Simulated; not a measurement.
CaO:
Space group Fm-3m (No. 225); a = b = c = 4.7667 Å, α = β = γ = 90.00°

| atom | site | symmetry | x | y | z |
|---|---|---|---|---|---|
| Ca | 4a | m-3m | 0.0000 | 0.0000 | 0.0000 |
| O | 4b | m-3m | 0.5000 | 0.5000 | 0.5000 |
(The calculation used a cell of 2 atoms; values per cell refer to that cell.)

Relaxed with PBEsol. Independent-particle spectrum: no excitons, no local fields, no scissors shift; 0.1 eV broadening; ε₁ of the summed bands alone.

Task: Tabulate the dielectric function from DFT-PBEsol with PAW potentials.

Result: 

```csv
E (eV),ε₁ xx,ε₂ xx
0.0,3.87,0.00
0.4,3.88,0.00
0.8,3.90,0.00
1.2,3.95,0.00
1.6,4.01,0.00
2.0,4.09,0.00
2.4,4.21,0.00
2.8,4.38,0.00
3.2,4.62,0.00
3.6,5.03,0.00
4.0,6.00,0.68
4.4,5.62,1.53
4.8,5.55,1.92
5.2,5.25,2.46
5.6,4.99,2.79
6.0,4.73,3.15
6.4,4.10,3.35
6.8,3.97,3.26
7.2,3.94,3.32
7.6,4.06,3.47
8.0,4.53,4.35
8.4,3.36,5.68
8.8,1.53,5.50
9.2,2.35,4.25
9.6,1.64,6.89
10.0,-1.97,6.40
10.4,-2.40,3.85
10.8,-1.61,2.56
11.2,-1.82,1.61
11.6,-1.50,0.85
12.0,-0.61,0.40
```

Task: From ε at 4.5 eV (xx: 5.56 + 1.63i), find n, k, the normal reflectivity and the absorption coefficient.

Result: n = 2.38, k = 0.342, R = 18 %, α = 2kE/ħc = 160000 cm⁻¹.

With all bands, ε∞ without local fields is 4.02. DFPT, with local fields, gives 3.86.

The cell was relaxed with PBEsol under the symmetry of its start. The volume moved by -56 % from the start of the relaxation.

Potentials: the earlier of the program's two PAW sets. The files were generated under PBE; for other functionals the program regenerates the frozen cores, and for LDA and PBEsol the local potential too.
